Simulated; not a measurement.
A comparison from first-principles data. The current through a thin insulator falls as exp(−2kd), with k the slowest decay constant of states in the gap.

The yardstick is sapphire. The Fermi level is put at mid-gap. Of the planes computed for each crystal, the one with the slowest decay is listed. Wanted: the thickness for 4 decades of attenuation, and how many decades a 1.0 nm film gains over the reference.

Methods, by column: plane, in the cell as filed, gap, decay constant k, slowest state: r²SCAN, complex band structure, on cells taken as filed or relaxed beforehand.

Cells under pressure at the level used (negative: too large): sapphire −7 GPa. Spin–orbit coupling is left out unless named; in separate runs it moves the gap by AgBr −0.08 eV (r²SCAN), MgSe −0.14 eV (r²SCAN); it moves the gap of SrO, RbCl, BaO by under 0.05 eV.

```csv
crystal,"plane, in the cell as filed",gap on the mesh (eV),k at mid-gap (1/Å),planes computed,slowest state
AgBr (rock salt),(111),1.29,0.170,3,at Γ
KF (rock salt),(111),6.94,0.572,1,at Γ
SrO (rock salt),(111),3.80,0.353,1,at Γ
MgS (rock salt),(111),3.46,0.243,3,at Γ
MgSe (rock salt),(111),2.48,0.178,3,at Γ
RbCl (rock salt),(001),5.55,0.381,2,at Γ
NaF (rock salt),(001),7.37,0.564,1,at Γ
BaO (rock salt),(001),2.44,0.272,2,at Γ
MgO (rock salt),(111),5.76,0.362,3,at Γ
"sapphire (α-Al2O3), reference",(001),6.77,0.391,2,at Γ
```

The figures follow from the printed values by these rules: decades per nm = 2k × 10 Å/ln 10 = 8.686 k; thickness = 4/(decades per nm); extra decades of a 1.0 nm film = 1.0 × (row − reference).

Compute decades per nm, thickness and decades beyond the reference for BaO, showing the steps.


1. decades per nm: 8.686 × 0.272 = 2.363
2. thickness: 4/2.363 = 1.69 nm
3. decades beyond the reference: 1.0 × (2.363 − 3.396) = −1.0

Which order results for decades per nm (highest first)?

The same steps for every row:

```
crystal                        decades per nm  thickness (nm)  decades beyond the reference
-----------------------------  --------------  --------------  ----------------------------
AgBr (rock salt)                        1.477            2.71                          −1.9
KF (rock salt)                          4.968            0.81                           1.6
SrO (rock salt)                         3.066            1.30                          −0.3
MgS (rock salt)                         2.111            1.89                          −1.3
MgSe (rock salt)                        1.546            2.59                          −1.9
RbCl (rock salt)                        3.309            1.21                          −0.1
NaF (rock salt)                         4.899            0.82                           1.5
BaO (rock salt)                         2.363            1.69                          −1.0
MgO (rock salt)                         3.144            1.27                          −0.3
sapphire (α-Al2O3), reference           3.396            1.18                           0.0
```

By decades per nm (highest first): KF (4.968 ± 0.30) ≈ NaF (4.899 ± 0.29), sapphire (3.396 ± 0.20) ≈ RbCl (3.309 ± 0.20) ≈ MgO (3.144 ± 0.19) ≈ SrO (3.066 ± 0.18), BaO (2.363 ± 0.14), MgS (2.111 ± 0.13), MgSe (1.546 ± 0.093) ≈ AgBr (1.477 ± 0.089). The ± follows from allowances picked for this note (decay constant k 6 %), carried to first order and added in quadrature; ≈ joins neighbours closer than their two ± added in quadrature. 2 of the 9 others clearly beat the reference on this figure.

How does decay constant k go with gap in this set, and what is the usual reason?

Decay constant k rises with gap in these rows (rank correlation 0.94 over 10 rows). The usual reason: in a two-band picture k at mid-gap grows as the square root of gap times mass.

The gaps are the functional's own, as a rule smaller than measured ones, and k shrinks with them; planes not computed could decay more slowly; interface matching and symmetry filtering by the electrodes are not included. Where several phases of a formula are at hand, those over 0.1 eV/atom above the lowest were not drawn (by r²SCAN where it compared them, else by the largest value; a layered or molecular lowest phase counts only with a dispersion term); other phases could lie lower still. Crystals of Pb, Bi, Tl or Hg, those whose gap spin–orbit coupling moves by over 0.3 eV, and those of Te, I or Sb with no such test at hand were not drawn. Rows were sampled with a lean to familiar crystals, related or not, whatever their agreement with measurement; tables with many equal figures were not kept. Limits of the draw: gap over 1 eV, no layered crystals, primitive or conventional cells alone; no unfamiliar magnets, and cubic perovskites only if shown or known to be stable. As a rule kept out of such tables: 4f compounds, open-shell compounds run without a Hubbard term, cells found unstable in the tests at hand, cells close to a higher symmetry, and runs set to a pressure or over 12 % in volume from the crystal's fullest run.
